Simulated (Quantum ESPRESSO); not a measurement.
Electric field gradients in SrCa(HBr)2 (changed cell)

```
CaSrBr2H2
1.0
    3.96884     0.00000     0.00000
    0.00000     3.96884     0.00000
    0.00000     0.00000     9.07717
Sr Ca H Br
1 1 2 2
Direct
  0.00000   0.50000   0.15068
  0.50000   0.00000   0.85175
  0.50000   0.50000   0.99218
  0.00000   0.00000   0.99218
  0.00000   0.50000   0.70635
  0.50000   0.00000   0.30685
```
The cell was made here from a computed Materials Project entry: one of 2 Ca replaced by Sr, cell and atoms relaxed (PBE without dispersion, pw.x of a modified build of Quantum ESPRESSO, symmetry kept). The parent is CaHBr in P4/nmm; whether this form has been observed was not checked. The swapped cell is a model, not a known phase. Stability against distortions was not tested. The layers lie 3.6 Å apart; this gap hangs on dispersion, and neither it nor the stacking was checked against the measured crystal.

Principal values are ordered |Vxx| ≤ |Vyy| ≤ |Vzz|, η = (Vxx − Vyy)/Vzz, and C_Q = eQVzz/h is given by its size. Cores are frozen. Against all-electron runs on small test molecules, this scheme's |Vzz| missed by −5 % on Br. Sr, Ca had no test against all-electron runs. The structure is static (0 K, no zero-point motion).

Quadrupole moments taken as inputs (sizes, barn, from the tables of PySCF and pymatgen): ⁸⁷Sr 0.305, ⁴³Ca 0.0408, ²H 0.00286, ⁷⁹Br 0.313.

Q: What do the calculations give at each independent site (field gradients by PBE PAW (JTH datasets; density from pw.x of Quantum ESPRESSO, gradients reconstructed from it by a script), 30 Ha, k-mesh 6×6×3 through Γ)?

A: 
| site | site symmetry | Vzz (a.u.) | η_Q | ∣C_Q∣ (MHz) |
|---|---|---|---|---|
| Sr (atom 1) | 4mm | 0.230 | 0.00 | 16.5 (⁸⁷Sr) |
| Ca (atom 2) | 4mm | 0.165 | 0.00 | 1.58 (⁴³Ca) |
| H (atoms 3, 4) | 2mm | under 0.02 | – | under 0.013 (²H) |
| Br1 (atom 5) | 4mm | -0.621 | 0.00 | 45.6 (⁷⁹Br) |
| Br2 (atom 6) | 4mm | -0.251 | 0.00 | 18.5 (⁷⁹Br) |
